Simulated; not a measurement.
**CaPd2S2, single run**

Run with:

```bash
dft run input.yaml --threads 1 --pin off --max-ram 2560MiB --backend cpu --events-out ev --progress --plain --runs-dir out
```

Input:

```yaml
crystal:
  lattice:
    - [2.00258945, 3.46858689, 0.0]
    - [-2.00258945, 3.46858689, 0.0]
    - [0.0, 0.0, 6.63090953]
  atoms:
    - { symbol: Pd, position: [0.3333, 0.3334, 0.37649] }
    - { symbol: Pd, position: [0.6667, 0.6666, 0.62351] }
    - { symbol: Ca, position: [0.0, 0.0, 0.0] }
    - { symbol: S, position: [0.3333, 0.3334, 0.7463] }
    - { symbol: S, position: [0.6667, 0.6666, 0.2537] }
  symmetry: { tolerance: 0.0003 }
kpoints:
  mp_grid: { grid: [5, 5, 3], shift: [0, 0, 0] }
magnetization:
  spin_polarized: false
scf:
  occupations: { method: gaussian, width: 0.0766 }
  n_extra_bands: 2
hamiltonian:
  pseudopotentials: { kind: paw }
  xc: r2scan
  hubbard:
    projectors: all-electron-ortho-atomic
    sites: [{ species: Pd, l: d, u_eff: 3.38 }]
basis:
  ecutwfc: "25.7 Ry"
output:
  forces: true
  stress: true
  eigenvalues: true
```

Origin of the cell: a known structure type with other elements, at an estimated volume, so it need not be a known compound.

Output (shortened):

```
Warning: the atoms were moved onto the symmetric positions of the space group found under crystal.symmetry.tolerance 3.0e-4 (fractional; no operation is sought that the atoms, as they stand i […]
Warning: basis.ecutwfc = 349.666313 eV is below the records' recommended 500 eV, and the density's cutoff is lower with it unless basis.ecutrho_ratio is high enough to keep the records' densi […]
Pd: projections on atomic orbitals take those of the free atom [Ar 3d10] 4s2 4p6 4d10, of charge +0.00 (hamiltonian.pseudopotentials.projection_atoms); the dataset's partial waves leave at mo […]
Ca: projections on atomic orbitals take those of the free atom [Ne] 3s2 3p6 4s2, of charge +0.00 (hamiltonian.pseudopotentials.projection_atoms); the dataset's partial waves leave at most 2.9 […]
S: projections on atomic orbitals take those of the free atom [Ne] 3s2 3p4, of charge +0.00 (hamiltonian.pseudopotentials.projection_atoms); the dataset's partial waves leave at most 1.6e-7 o […]
scf.n_extra_bands = 2 over 29 filled bands (N_el = 58.0): the run solves 31 bands
Pseudopotentials: kind: paw
Pseudopotential: Pd, paw, valence charge 18, recommended cutoff 500 eV (meta_gga), Pd.paw
Pseudopotential: Ca, paw, valence charge 10, recommended cutoff 500 eV (meta_gga), Ca.paw
Pseudopotential: S, paw, valence charge 6, recommended cutoff 500 eV (meta_gga), S.paw
Functional definition: r2SCAN
[… 17 lines left out …]
Initial density: superposition of atomic densities (chi_scale 0.1, normalization cell, long waves of neutral atoms under a Hubbard term (reshape's long-wave potential 0.08 eV rms, cloud 3.15 Å wide))
Functional: x = r2scan, c = r2scan; τ floored in thin density (d = 2e-4 eV/Å³)
SCF iter   1: F=—  HF=-17618.002161 eV  Δρ=2.21e-1  dr2=1.41e2  dr2_τ=2.95e0
SCF iter   2: F=—  HF=-17607.772909 eV  Δρ=8.64e-2  dr2=5.65e0  dr2_τ=3.51e0
SCF iter   3: F=—  HF=-17607.366043 eV  Δρ=2.87e-2  dr2=7.84e-1  dr2_τ=7.27e-2
SCF iter   4: F=—  HF=-17607.292213 eV  Δρ=6.68e-3  dr2=2.61e-1  dr2_τ=1.11e-2
[… 3 lines left out …]
SCF iter   8: F=—  HF=-17607.246012 eV  Δρ=2.11e-4  dr2=1.27e-4  dr2_τ=3.45e-6
SCF iter   9: F=—  HF=-17607.245986 eV  Δρ=7.11e-5  dr2=1.25e-5  dr2_τ=3.11e-7
SCF iter  10: F=—  HF=-17607.245987 eV  Δρ=1.24e-5  dr2=1.73e-7  dr2_τ=1.97e-8
SCF iter  11: F=-17607.245987 eV  HF=-17607.245987 eV  Δρ=3.90e-6  dr2=2.16e-8  dr2_τ=8.57e-10
SCF 1 converged in 11 iterations: F = -17607.245987 eV  dr2 = 2.16e-8
SCF converged after 11 iterations
Free energy (F): -17607.245987 eV
Harris-Foulkes:  -17607.245987 eV  (|F-HF|=3.45e-9)
Internal energy: -17607.225068 eV  (E = F + TS)
E sigma→0 (E₀):  -17607.235527 eV
Entropy (-TS):   -0.020919 eV (-4.184 meV/atom)
[… 22 lines left out …]
  atom   2  Pd    -0.000000    -0.000000     0.240518
  atom   3  Ca    -0.000000    -0.000000     0.000000
  atom   4  S      0.000000     0.000000     0.624358
  atom   5  S      0.000000    -0.000000    -0.624358
  max |Σ_I F_I| component: 1.85e-17 eV/Å
--- Stress (GPa, compression-positive) ---
        1.928886       0.000000       0.000000
        0.000000       1.928886      -0.000000
        0.000000       0.000000       0.612448
  P = ⅓ Tr σ = 1.4901 GPa (14.901 kbar)
Occupation matrices written to <dir>
```

Caveats: settings drawn outside the advised range, so the result may not be the system's; the cutoff lies below the datasets' advice; the k mesh is coarse if the cell is a metal.

It ran for 6.5 s on 1 thread of Arm Neoverse V2 (shared host), peak memory 0.5 GiB, from the program's own first density.
